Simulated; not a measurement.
Input file for the program:

Input:
```yaml
crystal:
  lattice:
    - [1.8080944402, 1.0439038117, 5.9201584753]
    - [-1.8080944402, 1.0439038117, 5.9201584753]
    - [0.0, -2.0878076235, 5.9201584753]
  atoms:
    - { symbol: N, position: [0.2354007186, 0.2354007186, 0.2354007186] }
    - { symbol: N, position: [0.7645992814, 0.7645992814, 0.7645992814] }
    - { symbol: Ce, position: [0.5, 0.5, 0.5] }
    - { symbol: Sr, position: [0.0, 0.0, 0.0] }
kpoints:
  mp_grid: { grid: [9, 9, 9] }
basis: { xc_grid: 2 }
hamiltonian:
  xc: pbesol
  pseudopotentials: { kind: paw }
scf:
  occupations: { method: fixed }
checkpoint: { read: static.run }
output: { bader: true, populations: true }
```

Output (shortened):

```
basis.fft_grid_basis auto: the FFT boxes are laid along the combinations [[1, 0, -1], [0, 1, -1], [0, 0, 1]] of the cell's own vectors, 3.616, 3.616 and 6.278 …
Ce: projections on atomic orbitals take those of the free atom [Kr 4d10] 4f1 5s2 5p6 5d1 6s2, of charge +0.00 (hamiltonian.pseudopotentials.projection_atoms) …
Pseudopotential: N, paw, valence charge 5
Pseudopotential: Ce, paw, valence charge 12
Pseudopotential: Sr, paw, valence charge 10
Functional definition: PBEsol
Crystal: 4 atoms, lattice volume = 67.045 Å³
Basis set: ecut = 420 eV, 1297 PW (Γ), FFT grids on a1−a3, a2−a3, a3, exchange–correlation on 50×50×90 points (8 copies of the dense FFT grid, shifted against one another)
Bands: 20, of which v1, the nominal top of the filled ones, is band 16 counted from 1 (15 counted from 0)
Symmetry: 12 space group operations
Space group: R-3m (ITA 166), of the structure as read, at distance tolerance 4.1e-5 Å
k-points: 85 of 729
Stability of the state it starts from, as read at its close in the unpolarized treatment …
iter 1 solved again at ethr=3.83e-7 eV; its pass at ethr=3.10e-3 eV (dr2=1.23e-4 eV) is discarded
SCF iter   1: F=—  HF=-10739.046468 eV  |F-HF|=—  |Δ(HF+E_count)|=         —  Δρ=9.38e-7  dr2=9.55e-10  ethr=3.83e-7  ⟨swp⟩=3.1  Hψ=13700  notcnv=0  defer=142
preconditioner: auto → none
SCF iter   2: F=—  HF=-10739.046471 eV  |F-HF|=—  |Δ(HF+E_count)|=   2.85e-6  Δρ=2.44e-6  dr2=8.23e-9  ethr=2.98e-12  ⟨swp⟩=9.5  Hψ=11084  notcnv=0
SCF iter   3: F=-10739.046471 eV  HF=-10739.046471 eV  |F-HF|=1.04e-9  |Δ(HF+E_count)|=  9.09e-10  Δρ=1.13e-6  dr2=1.14e-9  ethr=2.98e-12  ⟨swp⟩=1.0  Hψ=4984  notcnv=0
SCF 1 converged in 3 iterations: F = -10739.046471 eV  dr2 = 1.14e-9
SCF converged after 3 iterations
Free energy (F): -10739.046471 eV
Harris-Foulkes:  -10739.046471 eV  (|F-HF|=1.04e-9)
Internal energy: -10739.046471 eV  (E = F + TS)
E sigma→0 (E₀):  -10739.046471 eV
Fermi energy:    11.186742 eV
--- Per-component energies (eV) ---
  E_band       = -22.522804
  E_kinetic    = 889.451457
  E_local      = -1219.971655  (includes V_loc(G=0)·N_el)
  E_nonlocal   = 237.298892
  E_hartree    = 340.137027
  E_xc         = -520.274136
  E_vxc        = -570.671861  (∫ρ·V_xc dr)
  E_paw        = -8270.699679  (= ΣΔE_a)
  E_vpaw       = -38.903799  (= ΣTr[D̂ρ^β])
  E_aug_tail   = 0.000175  (compensation charges beyond the density's cutoff)
  E_ewald      = -2195.405393
  E_core_change = 0.416841  (= ΣΔE_core)
  E_smearing   =  0.000000  (= −TS)
  E_closure    =  0.000000  (closes the sum)
  Σ components = -10739.046471   (vs F -10739.046471, Δ=0.00e0)
  [band-id]    e_kinetic+e_local+e_nonlocal+2·e_hartree+e_vxc+e_vpaw+e_augmentation_tail = -22.522736   (vs E_band -22.522804, Δ=6.79e-5)
--- Band table (eV; the first three rows and the last of 85) ---
  k-point 0: bands = ["-22.3250", "-21.7562", "-5.9355", "-4.1212", "-4.1212", "-3.9450", "-3.9093", "-3.9093", "-0.6817", "1.3595", "7.9674", "9.0733", "9.0733", "10.6134", "10.7983", "10.7983", "12.5490", "12.8522", "12.8522", "13.1430"]
  k-point 1: bands = ["-22.3124", "-21.7369", "-5.8404", "-4.2705", "-4.2351", "-4.1442", "-3.9632", "-3.9537", "-0.3218", "1.1409", "8.2291", "9.1931", "9.3160", "10.4151", "10.5825", "10.7596", "12.5524", "12.8339", "12.8423", "13.1156"]
  k-point 2: bands = ["-22.2807", "-21.6871", "-5.5867", "-4.9537", "-4.5170", "-4.2013", "-4.0638", "-4.0204", "0.2131", "0.7864", "8.7202", "9.4619", "9.5582", "9.9889", "10.6225", "10.6950", "12.5690", "12.8128", "12.8212", "13.0385"]
  k-point 84: bands = ["-22.2995", "-21.7523", "-5.4213", "-4.7966", "-4.2096", "-4.1453", "-4.0732", "-3.9531", "0.1507", "0.8783", "8.8046", "9.1728", "9.3548", "9.9481", "10.4550", "10.5260", "12.3997", "12.8102", "12.8124", "13.1221"]
--- Löwdin populations: 4 sites ---
  site symbol       q [e]
     0      N      5.8446
     1      N      5.8446
     2     Ce     11.6534
     3     Sr      8.3338
  spilling = 0.010111 (of n_electrons = 32.000000)
--- Bader charges: 4 sites ---
  site symbol  charge [e]  shift [e]
     0      N     -1.6120     0.0004
     1      N     -1.6120     0.0004
     2     Ce      1.8603     0.0008
     3     Sr      1.3637     0.0000
  shift: an alarm, by how much a part of what the PAW files miss would move the charge. Where it is large, compare
  with a run on PAW files of another source; a small one proves nothing
  estimated error of the sums over rays = 4.7e-4 e
```

Cost: very roughly 80 core-seconds on shared cores.

The workflow started from an entry of the Crystallography Open Database (COD). Its standing as an ambient phase is unchecked. Symmetry was held in the PBEsol relaxation; whether a distortion lowers the energy is not shown. No spin polarisation was allowed. The 4f shell is in the valence. No Hubbard U is applied. Scalar-relativistic: spin–orbit coupling is off unless named, which matters more the heavier the elements.

Potentials: the later of the program's two PAW sets.

The program is a plane-wave DFT code.
